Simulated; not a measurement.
An input:

Input:
```yaml
crystal:
  lattice:
    - [1.71244, -5.20702, 0.0]
    - [1.71244, 5.20702, 0.0]
    - [0.0, 0.0, 4.29788]
  atoms:
    - { symbol: Zr, position: [0.639, 0.361, 0.25] }
    - { symbol: Ag, position: [0.918, 0.082, 0.25] }
    - { symbol: Zr, position: [0.361, 0.639, 0.75] }
    - { symbol: Ag, position: [0.082, 0.918, 0.75] }
kpoints:
  mp_grid: { grid: [10, 10, 8] }
basis: { xc_grid: 2 }
hamiltonian:
  xc: pbesol
  pseudopotentials: { paw: { folder: ./paw }, kind: paw }
scf:
  occupations: { method: gaussian, width: 0.1 }
relax:
  f_tol: 0.02
  max_steps: 150
  cell: {}
output: { eigenvalues: true }
```

Question: How many symmetry operations and irreducible k-points will the run report?

Answer: 8 operations, 155 of 800 k-points.

Question: With a cutoff of 420 eV, how many plane waves at Γ?

Answer: 1491.

It took roughly 4 core-minutes on shared server cores.

Space group Cmcm. The start of the workflow was typed in or built on a structure type; neither database checked (COD, Materials Project) lists it. COD files the formula under space group No. 129, so this cell is another polymorph or a model. Its standing as an ambient phase is unchecked. Symmetry was held in the PBEsol relaxation; its stability against distortions is not shown here. No spin polarisation was allowed.

Potentials: the earlier of the program's two PAW sets. The files were generated under PBE; for other functionals the program regenerates the frozen cores, and for LDA and PBEsol the local potential too.

The program is a plane-wave DFT code.
